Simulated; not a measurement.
# A decomposition energy, worked out: ScIn4

The calculation used an electronic-structure code, DFT PBE, scalar-relativistic, plane waves, PAW. Settings: cutoff 420 eV, Γ-centred meshes spaced at most about 0.3 Å⁻¹, and about 0.25 Å⁻¹ or finer for metals (2π included), Gaussian smearing. No spin polarisation.

The zero of energy is the elements' standard structures at the same level; no fitted shifts are applied.

These are static total energies at zero pressure.

A trial structure of ScIn4 (reached from: a relaxed cell, shaken at random and relaxed again; relaxed: space group P-1 (No. 2), a = 4.355 Å, b = 5.714 Å, c = 5.773 Å, α = 78.9°, β = 68.2°, γ = 67.9°) has a formation energy of -0.155 eV/atom. At its composition the lowest mixture among the elements and 5 reference phases computed alike (others may be missing) consists of these:

```csv
phase,source,ΔE_f (eV/atom)
In (solid),element,-0.002
ScIn3 (Pm-3m),Materials Project,-0.307
```

The lowest database cell of In (-0.002) lies slightly below the reference, hence the non-zero entry.

Task: Write the balanced decomposition and find its energy per atom, per formula unit and per mole of formula units.

Result: Balancing Sc and In gives ScIn4 → In + ScIn3. The left side holds 5 atoms, and the products take 1/5 (In) and 4/5 (ScIn3) of them. The mixture therefore lies at 1/5 × (-0.002) + 4/5 × (-0.307) = -0.246 eV/atom. The reaction energy is -0.246 − (-0.155) = -0.091 eV/atom. Times 5 atoms that is -0.455 eV per ScIn4, and times 96.485 it is -44 kJ per mole of ScIn4. Decomposition is downhill, so the trial structure is unstable against this mixture.
